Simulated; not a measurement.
The relaxed structure here is a generated cell of Hf: the first start was made by a random draw of sites in a space group, and the end was not matched to a known phase here, so it may be hypothetical. Known forms of Hf include space group No. 194.

One stationary structure of Hf. Calculation: PBE (plane waves to 420 eV, PAW, scalar-relativistic).

```xyz
3
Lattice="4.2713 0.0000 0.0000 0.0000 4.2713 0.0000 0.0000 0.0000 4.2713" Properties=species:S:1:pos:R:3 pbc="T T T"
Hf     0.0000     2.1356     0.0000
Hf     0.0000     0.0000     2.1356
Hf     2.1356     0.0000     0.0000
```

Task: Determine the symmetry and give the standard cell with its independent sites.

Result: Space group Pm-3m (No. 221); a = b = c = 4.271 Å, α = β = γ = 90.00°

| atom | site | symmetry | x | y | z |
|---|---|---|---|---|---|
| Hf | 3d | 4/mm.m | 0.0000 | 0.0000 | 0.5000 |

Task: Give the shortest distances between elements (the closest pairs, up to four, under 3.6 Å).

Result: Hf–Hf 3.02 Å.

```yaml
volume_per_atom: 25.97 Å³
band_gap: no gap (metallic)
Density of states at the Fermi level: about 1.2 states/eV/atom (0.05 eV Fermi–Dirac broadening, 11×11×11 k-mesh)
```

No spin polarisation in the result.

The run could not lose the symmetry of its start; a randomly shaken copy of 6 atoms returns to this structure.

All atoms sit on sites fixed by symmetry, so only the cell could relax.
